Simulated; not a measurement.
FeS2 (marcasite type, space group Pnnm)

```
FeS2
1.0
    4.43883     0.00000     0.00000
    0.00000     5.40951     0.00000
    0.00000     0.00000     3.38961
Fe S
2 4
Direct
  0.00000   0.00000   0.00000
  0.50000   0.50000   0.50000
  0.20628   0.37518   0.00000
  0.70628   0.12482   0.50000
  0.29372   0.87518   0.50000
  0.79372   0.62482   0.00000
```

The volume is varied about the relaxed value V₀ at fixed cell shape. The atoms relax within the cell's symmetry.

Method: PBE (plane waves to 420 eV, PAW, scalar-relativistic). k mesh 8×7×10 (Γ-centred), Fermi-Dirac smearing 0.05 eV. Energies are smeared free energies. With the shape held, the modulus is that of even scaling; a crystal free to change shape is softer. FeS2 is run without spin polarisation. FeS2 was relaxed with its symmetry unable to fall. Relaxed FeS2 has the space group of a phase filed in the COD or a table of measured cells, and wasn't matched to it further. The zero of ΔE is the relaxed starting cell.

```json
[
 {"V (Å³/atom)": "11.395", "ΔE (meV/atom)": "226.9"},
 {"V (Å³/atom)": "11.829", "ΔE (meV/atom)": "135.3"},
 {"V (Å³/atom)": "12.263", "ΔE (meV/atom)": "71.1"},
 {"V (Å³/atom)": "12.697", "ΔE (meV/atom)": "29.6"},
 {"V (Å³/atom)": "13.131", "ΔE (meV/atom)": "6.9"},
 {"V (Å³/atom)": "13.565", "ΔE (meV/atom)": "0.0"},
 {"V (Å³/atom)": "13.999", "ΔE (meV/atom)": "6.1"},
 {"V (Å³/atom)": "14.433", "ΔE (meV/atom)": "23.1"},
 {"V (Å³/atom)": "14.867", "ΔE (meV/atom)": "49.2"},
 {"V (Å³/atom)": "15.301", "ΔE (meV/atom)": "82.7"},
 {"V (Å³/atom)": "15.736", "ΔE (meV/atom)": "122.5"}
]
```

**Question.** What is the fitted pressure derivative B₀′?

**Answer.** 4.7.

**Question.** What bulk modulus at fixed cell shape B₀ follows from a third-order Birch-Murnaghan fit?

**Answer.** 150 GPa. Check by three points about V = 13.565 Å³/atom, step 0.434: d²E/dV² ≈ (6.9 − 2·0.0 + 6.1) meV / 0.434² = 0.0690 eV/Å⁶, and V·d²E/dV² × 160.2 = 150 GPa.

(Under strain, the slope of the energy per volume gives the stress and its curvature an elastic modulus.)
